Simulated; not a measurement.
The relaxed structure here is a generated cell of Si2W: the first start was made by placing the elements on the sites of a structure type, and the end was not matched to a known phase here, so it may be hypothetical. Known forms of Si2W include space group No. 139.

One stationary structure of Si2W. The numbers are results of PBE (plane waves to 420 eV, PAW, scalar-relativistic), not measurements.

```
CELL_PARAMETERS angstrom
      0.00000     3.97420     4.48734
      2.29566     0.00000     4.48734
      2.29566     3.97420     0.00000
ATOMIC_POSITIONS crystal
  Si 0.66352 0.33648 0.66352
  Si 0.33648 0.66352 0.33648
  Si 0.58648 0.91352 0.58648
  Si 0.91352 0.58648 0.91352
  W  0.00000 0.00000 0.00000
  W  0.25000 0.25000 0.25000
```

Problem. Determine the symmetry and give the standard cell with its independent sites.

Solution. Space group Fddd, origin choice 1 (No. 70); a = 4.5913 Å, b = 7.9484 Å, c = 8.9747 Å, α = β = γ = 90.00°

| atom | site | symmetry | x | y | z |
|---|---|---|---|---|---|
| Si | 16f | .2. | 0.0000 | 0.3365 | 0.0000 |
| W | 8a | 222 | 0.0000 | 0.0000 | 0.0000 |

This is the AFLOW prototype A2B_oF24_70_e_a (C54, as in TiSi2).

Problem. Give the shortest distances between elements (the closest pairs, up to four, under 3.6 Å).

Solution. Si–Si 2.59 Å; Si–W 2.61 Å; W–W 3.21 Å.

- Volume per atom: 13.65 Å³
- Band gap: no gap (metallic)
- Density of states at the Fermi level: about 0.31 states/eV/atom (0.05 eV Fermi–Dirac broadening, 13×13×13 k-mesh)

No spin polarisation in the result.

The run could not lose the symmetry of its start, so the end can be a saddle point.
